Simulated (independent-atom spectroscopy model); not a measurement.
# Angle-resolved photoemission from 0.98 nm Sc on SiC

Model calculation of the angle-resolved photoelectron peak ratio of a uniform film on a substrate, with effective attenuation lengths from TPP-2M inelastic mean free paths (nominal band gaps) corrected for elastic scattering by the single-scattering albedo, Dirac-Hartree-Slater cross sections, magic-angle geometry in the dipole approximation. Angles are from the surface normal. Film Sc (2.89 g/cm³) on SiC (3.21 g/cm³), photon energy 9251.7 eV, peaks Sc 1s (film) and Si 1s (substrate).

Attenuation lengths: 8.74 nm for the film peak in the film, 12.9 nm for the substrate peak in the film and 11.2 nm in the substrate.

The ratio is R = R∞·[1 − exp(−d/(L_f cos θ))]/exp(−d/(L_s cos θ)), with L_f and L_s the first two lengths and R∞ = 2.879 the ratio of the bulk signals, which holds the third.

| emission angle (°) | film/substrate ratio |
| --- | --- |
| 0 | 0.329 |
| 10 | 0.335 |
| 20 | 0.351 |
| 30 | 0.382 |
| 40 | 0.433 |
| 45 | 0.470 |
| 50 | 0.519 |
| 55 | 0.583 |
